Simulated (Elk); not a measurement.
Turning relativity up and down in ScHg

```xyz
2
Lattice="3.4800 0.0000 0.0000 0.0000 3.4800 0.0000 0.0000 0.0000 3.4800" Properties=species:S:1:pos:R:3 pbc="T T T"
Sc    1.7400    1.7400    1.7400
Hg    0.0000    0.0000    0.0000
```

The cell is entry 1522352 of the Crystallography Open Database, unrelaxed.

Level of theory: DFT with PBEsol, scalar-relativistic, in Elk 11.2.3 (with local patches); a Γ-centred 9×9×9 k mesh, Fermi–Dirac smearing of 0.054 eV, R·Kmax = 7.5, lmax = 8, sphere radii Sc 2.49, Hg 2.91 bohr, no spin polarisation. all-electron APW+lo with Dirac cores.

Spin–orbit coupling is left out of the bands (the Dirac cores keep it), which matters for the heavy atoms. Elk's basis wasn't converged run by run.

The speed of light is multiplied by the factor in the first column at a fixed cell: 100 is the non-relativistic limit, and factors under 1 make relativity stronger than in nature. Core levels are depths below the Fermi level (valence top where gapped); d and s states are counted within 12 eV under the Fermi level.

```
c/c0  N(EF), interpolated DOS (states/eV/atom)  Hg 5s (eV)  Hg 4p splitting (eV)  centre of filled d (eV)  filled s in the sphere (e)  sphere electrons − Z, Hg
0.75                                      1.12       149.9                244.02                    -5.82                        1.48                    -0.305
   1                                      1.11           ?                104.24                    -7.31                        1.10                    -0.503
1.15                                      1.11       108.0                 73.31                    -7.73                        1.01                    -0.556
 1.3                                      1.12       103.4                 54.78                    -7.99                        0.96                    -0.589
 100                                         ?        89.7                  0.01                    -8.91                        0.80                    -0.690
```

Question: Give the missing entry: row "1", column "Hg 5s (eV)".

Answer: 115.6.

Question: Give the missing entry: row "100", column "N(EF), interpolated DOS (states/eV/atom)".

Answer: 1.19.

Question: How does the Hg 4p splitting scale with c?

Answer: From c/c0 = 0.75 to 1.3 it falls from 244.02 to 54.78 eV, a power of c^-2.72. First-order theory gives c^−2; the excess comes from higher orders in (Z/c)², which pull the p1/2 state in.

Time and hardware: 5 timed runs behind this (inputs of 2 atoms) took 18 to 20 s of wall time each (median 19 s), on one thread of Arm Neoverse V2. Launch command: `OMP_NUM_THREADS=1 elk`. The hosts were shared with other jobs.
